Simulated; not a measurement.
Input file for the unnamed code:

Unnamed-code input:
```yaml
crystal:
  lattice:
    - [2.3673528795, -3.7348133504, 0.0]
    - [2.3673528795, 3.7348133504, 0.0]
    - [0.0, 0.0, 13.9081203881]
  atoms:
    - { symbol: Hg, position: [0.3461208769, 0.6538791231, 0.9989950373] }
    - { symbol: Hg, position: [0.6538791231, 0.3461208769, 0.4989950373] }
    - { symbol: I, position: [0.3986978077, 0.6013021923, 0.3665757306] }
    - { symbol: I, position: [0.6013021923, 0.3986978077, 0.8665757306] }
    - { symbol: I, position: [0.9100311393, 0.0899688607, 0.6311392322] }
    - { symbol: I, position: [0.0899688607, 0.9100311393, 0.1311392322] }
kpoints:
  mp_grid: { grid: [7, 7, 2] }
  band_path:
    path:
      - [[0.0, 0.0, 0.0], [-0.5, 0.5, 0.0], [-0.3504449719, 0.6495550281, 0.0]]  # Γ-Y-C_0
      - [[0.3504449719, 0.3504449719, 0.0], [0.0, 0.0, 0.0], [0.0, 0.0, 0.5], [0.3504449719, 0.3504449719, 0.5]]  # Σ_0-Γ-Z-A_0
      - [[-0.3504449719, 0.6495550281, 0.5], [-0.5, 0.5, 0.5], [-0.5, 0.5, 0.0]]  # E_0-T-Y
      - [[0.0, 0.0, 0.0], [0.0, 0.5, 0.0], [0.0, 0.5, 0.5], [0.0, 0.0, 0.5], [-0.5, 0.5, 0.5]]  # Γ-S-R-Z-T
      - [VBM, CBM]
    npoints: 10
hamiltonian:
  xc: r2scan
  dispersion: d4
  pseudopotentials: { kind: paw }
scf:
  n_extra_bands: 12
  convergence: { dr2_threshold: 0.0000000001 }
  occupations: { method: fixed }
checkpoint: { write: static.run }
output:
  forces: true
  stress: true
  eigenvalues: true
  cutoff_correction: 700 eV
  dos:
    e_range: [-15.0, 12.0]
    de: 0.05
    nscf_kmesh: { grid: [11, 11, 3] }
    projected: { site_lists: { cell: [Hg, I] } }
```

Output (shortened):

```
Pseudopotentials: kind: paw
Pseudopotential: Hg, paw, valence charge 20
Pseudopotential: I, paw, valence charge 17
Functional definition: r2SCAN
Crystal: 6 atoms, lattice volume = 245.941 Å³
Basis set: ecut = 500 eV, 6219 PW (Γ), exchange–correlation on 144×144×432 points (64 copies of the dense FFT grid, shifted against one another)
Bands: 66, of which v1, the nominal top of the filled ones, is band 54 counted from 1 (53 counted from 0)
Symmetry: 4 space group operations
Space group: Cmc21 (ITA 36), of the structure as read, at distance tolerance 6.3e-5 Å
k-points: 32 of 98
PAW frozen core: Hg, regenerated for the run's functional
PAW frozen core: I, regenerated for the run's functional
Initial wavefunctions: pseudopotential atomic-orbital guess
Eigensolver: davidson
Functional: x = r2scan, c = r2scan; τ floored in thin density (d = 2e-4 eV/Å³)
SCF iter   1: F=—  HF=-57770.558935 eV  |F-HF|=—  |Δ(HF+E_count)|=         —  Δρ=4.83e-3  dr2=4.34e-2  dr2_τ=4.72e-2  ethr=1.77e-3  ⟨swp⟩=5.3  Hψ=7023  notcnv=0  defer=320
all-band conjugate gradients solve this SCF's bands
preconditioner: auto → Resta (q_TF=auto, 2.379 Å⁻¹)
SCF iter   2: F=—  HF=-57770.565615 eV  |F-HF|=—  |Δ(HF+E_count)|=   6.68e-3  Δρ=2.17e-3  dr2=5.95e-3  dr2_τ=1.42e-3  ethr=4.02e-5  ⟨swp⟩=3.0  Hψ=3392  notcnv=0  defer=320
SCF iter   3: F=—  HF=-57770.566529 eV  |F-HF|=—  |Δ(HF+E_count)|=   9.13e-4  Δρ=6.57e-4  dr2=8.47e-4  dr2_τ=2.58e-5  ethr=5.51e-6  ⟨swp⟩=2.9  Hψ=3685  notcnv=0  defer=320
SCF iter   4: F=—  HF=-57770.566754 eV  |F-HF|=—  |Δ(HF+E_count)|=   2.25e-4  Δρ=1.59e-4  dr2=7.42e-5  dr2_τ=1.10e-5  ethr=7.84e-7  ⟨swp⟩=2.0  Hψ=2829  notcnv=0  defer=320
SCF iter   5: F=—  HF=-57770.566774 eV  |F-HF|=—  |Δ(HF+E_count)|=   1.99e-5  Δρ=5.37e-5  dr2=5.73e-6  dr2_τ=2.89e-7  ethr=6.87e-8  ⟨swp⟩=2.0  Hψ=3405  notcnv=0  defer=320
SCF iter   6: F=—  HF=-57770.566767 eV  |F-HF|=—  |Δ(HF+E_count)|=   6.43e-6  Δρ=1.29e-5  dr2=4.36e-7  dr2_τ=3.17e-8  ethr=5.31e-9  ⟨swp⟩=2.0  Hψ=2773  notcnv=0  defer=319
SCF iter   7: F=—  HF=-57770.566767 eV  |F-HF|=—  |Δ(HF+E_count)|=   1.85e-7  Δρ=3.59e-6  dr2=5.97e-8  dr2_τ=1.65e-9  ethr=4.03e-10  ⟨swp⟩=2.0  Hψ=3405  notcnv=0  defer=319
SCF iter   8: F=—  HF=-57770.566767 eV  |F-HF|=—  |Δ(HF+E_count)|=   5.45e-8  Δρ=8.03e-7  dr2=3.10e-9  dr2_τ=2.01e-10  ethr=5.53e-11  ⟨swp⟩=2.0  Hψ=2765  notcnv=0  defer=319
SCF iter  10: F=-57770.566767 eV  HF=-57770.566767 eV  |F-HF|=1.46e-11  |Δ(HF+E_count)|=  1.31e-10  Δρ=7.03e-8  dr2=1.44e-11  dr2_τ=7.94e-13  ethr=1.00e-12  ⟨swp⟩=16.5  Hψ=12570  notcnv=0
SCF 1 converged in 10 iterations: F = -57770.566767 eV  dr2 = 1.44e-11
NSCF: frozen V_eff on 52 k-points
NSCF: frozen V_eff on 52 k-points
NSCF: frozen V_eff on 52 k-points
NSCF: frozen V_eff on 52 k-points
NSCF: frozen V_eff on 44 k-points
NSCF: frozen V_eff on 21 k-points
NSCF: frozen V_eff on 12 k-points
NSCF: frozen V_eff on 13 k-points
NSCF: frozen V_eff on 7 k-points
NSCF: frozen V_eff on 8 k-points
NSCF: frozen V_eff on 8 k-points
NSCF: frozen V_eff on 2 k-points
NSCF: frozen V_eff on 125 k-points
NSCF: frozen V_eff on 72 k-points
SCF converged after 10 iterations
Free energy (F): -57770.566767 eV
Harris-Foulkes:  -57770.566767 eV  (|F-HF|=1.46e-11)
Internal energy: -57770.566767 eV  (E = F + TS)
E sigma→0 (E₀):  -57770.566767 eV
Estimated correction to a cutoff of 700 eV: -0.009065 eV
Fermi energy:    4.663719 eV
--- Per-component energies (eV) ---
  E_band       = -2770.408378
  E_kinetic    = 1958.424945
  E_local      = -16230.504832  (includes V_loc(G=0)·N_el)
  E_nonlocal   = -213.543624
  E_hartree    = 7702.181425
  E_xc         = -896.600005
  E_vxc        = -1133.526972  (∫ρ·V_xc dr)
  E_paw        = -39296.652393  (= ΣΔE_a)
  E_vpaw       = -2628.417196  (= ΣTr[D̂ρ^β])
  E_aug_tail   = 0.000674  (compensation charges beyond the density's cutoff)
  E_vtau       = 72.795867  (kinetic-family band-sum trace: ∫τ·v_τ [+ j·A + Jᵃ·Aᵃ] dr)
  E_ewald      = -10793.200592
  E_disp       = -0.666723  (pairwise vdW)
  E_core_change = -0.005643  (= ΣΔE_core)
  E_smearing   =  0.000000  (= −TS)
  E_closure    = 0.000000  (closes the sum)
  Σ components = -57770.566767   (vs F -57770.566767, Δ=0.00e0)
  [band-id]    e_kinetic+e_local+e_nonlocal+2·e_hartree+e_vxc+e_vpaw+e_augmentation_tail+e_vtau = -2770.408287   (vs E_band -2770.408378, Δ=9.13e-5)
--- Forces (eV/Å), atoms counted from 1 ---
  atom   1  Hg     0.00000000     0.00010457     0.00008994
  atom   2  Hg     0.00000000    -0.00010457     0.00008994
  atom   3  I      0.00000000     0.00022325    -0.00018403
  atom   4  I      0.00000000    -0.00022325    -0.00018403
  atom   5  I      0.00000000    -0.00004609     0.00009413
  atom   6  I      0.00000000     0.00004609     0.00009413
  max |Σ_I F_I| component: 8.36e-8 eV/Å
--- Stress (GPa, compression-positive) ---
       -0.002216       0.000000       0.000000
        0.000000       0.000063       0.000000
        0.000000       0.000000      -0.001668
  P = ⅓ Tr σ = -0.0013 GPa (-0.013 kbar)
  The stress holds the Pulay correction. Without it, at fixed plane waves, as pw.x and ABINIT print it: P = -0.0302 GPa
  The stress includes an estimate of the error left by incomplete SCF convergence (largest component  0.0000 GPa …
--- Band table (eV; the first three rows and the last of 32) ---
  k-point 0: bands = ["-111.4854", "-111.4854", "-59.4582", "-59.4582", "-59.2827", "-59.2827", "-59.2727", "-59.2727", "-40.1806", "-40.1805", "-40.1709", "-40.1708", "-40.1173", "-40.1173", "-40.1073", "-40.1073", "-40.1035", "-40.1035", "-40.0992", "-40.0992", "-39.9356", "-39.9356", "-39.9346", "-39.9346", "-39.9196", "-39.9196", "-39.9185", "-39.9185", "-7.7379", "-7.5397", "-7.2264", "-6.9658", "-1.9973", "-1.9007", "-1.5536", "-1.5335", "-1.5196", "-1.5187", "-1.1698", "-1.1696", "-1.1163", "-1.1153", "0.8866", "1.3701", "2.6786", "3.4145", "4.1107", "4.3277", "4.3598", "4.4772", "4.5021", "4.5077", "4.6018", "4.6040", "7.2031", "8.2104", "9.3867", "9.5492", "10.5613", "10.6116", "12.3920", "12.6996", "12.7887", "13.2851", "13.9091", "14.1789"]
  k-point 1: bands = ["-111.4854", "-111.4854", "-59.4582", "-59.4582", "-59.2827", "-59.2827", "-59.2727", "-59.2727", "-40.1806", "-40.1806", "-40.1708", "-40.1708", "-40.1173", "-40.1173", "-40.1073", "-40.1073", "-40.1035", "-40.1035", "-40.0992", "-40.0992", "-39.9356", "-39.9356", "-39.9346", "-39.9346", "-39.9196", "-39.9196", "-39.9185", "-39.9185", "-7.6609", "-7.6609", "-7.0745", "-7.0745", "-1.9467", "-1.9467", "-1.5447", "-1.5447", "-1.5192", "-1.5192", "-1.1697", "-1.1697", "-1.1158", "-1.1158", "1.0769", "1.0769", "3.1425", "3.1425", "4.1683", "4.1683", "4.3424", "4.3424", "4.4910", "4.4910", "4.6637", "4.6637", "7.7205", "7.7205", "9.4748", "9.4748", "10.5875", "10.5875", "12.5470", "12.5470", "13.0886", "13.0886", "13.9358", "13.9358"]
  k-point 2: bands = ["-111.4854", "-111.4854", "-59.4582", "-59.4582", "-59.2827", "-59.2827", "-59.2727", "-59.2727", "-40.1806", "-40.1805", "-40.1709", "-40.1708", "-40.1173", "-40.1173", "-40.1073", "-40.1073", "-40.1034", "-40.1034", "-40.0992", "-40.0992", "-39.9356", "-39.9356", "-39.9346", "-39.9346", "-39.9196", "-39.9196", "-39.9185", "-39.9185", "-7.6806", "-7.4940", "-7.1998", "-6.9592", "-1.9768", "-1.8786", "-1.5446", "-1.5321", "-1.5050", "-1.4999", "-1.1706", "-1.1682", "-1.1123", "-1.1115", "0.9370", "1.2847", "2.6459", "3.2921", "3.8555", "3.9121", "4.0829", "4.2838", "4.2903", "4.4397", "4.5041", "4.6237", "7.4844", "8.1058", "9.7776", "9.9439", "10.4422", "10.5479", "12.2326", "12.6219", "12.7481", "13.2740", "13.6120", "13.7844"]
  k-point 31: bands = ["-111.4854", "-111.4854", "-59.4583", "-59.4583", "-59.2828", "-59.2828", "-59.2727", "-59.2727", "-40.1806", "-40.1806", "-40.1709", "-40.1709", "-40.1171", "-40.1171", "-40.1071", "-40.1071", "-40.1032", "-40.1032", "-40.0990", "-40.0990", "-39.9354", "-39.9354", "-39.9347", "-39.9347", "-39.9195", "-39.9195", "-39.9185", "-39.9185", "-7.2234", "-7.2234", "-7.0192", "-7.0192", "-1.7476", "-1.7476", "-1.4401", "-1.4401", "-1.4355", "-1.4355", "-1.1688", "-1.1688", "-1.1151", "-1.1151", "0.7903", "0.7903", "2.0500", "2.0500", "3.0172", "3.0172", "3.3281", "3.3281", "4.2693", "4.2693", "4.2714", "4.2714", "7.2232", "7.2232", "10.0652", "10.0652", "11.2004", "11.2004", "11.3037", "11.3037", "13.0797", "13.0797", "13.9371", "13.9371"]
  band table: 66 of 66 bands, residual norms ≤ 1.0e-3 eV
```

Cost: very roughly 7 core-minutes on shared cores.

Space group Cmc2_1. The workflow started from a Materials Project entry (that database holds measured and hypothetical structures alike); the Crystallography Open Database files this formula in space group No. 36, but the cells were not matched. Whether it is the stable phase at ambient conditions was not checked. The cell was relaxed with r²SCAN+D4 under the symmetry of its start; its stability against distortions is not shown here. Spin–orbit coupling is left out wherever it is not named.

Potentials: the later of the program's two PAW sets.

The unnamed code is a plane-wave DFT program.
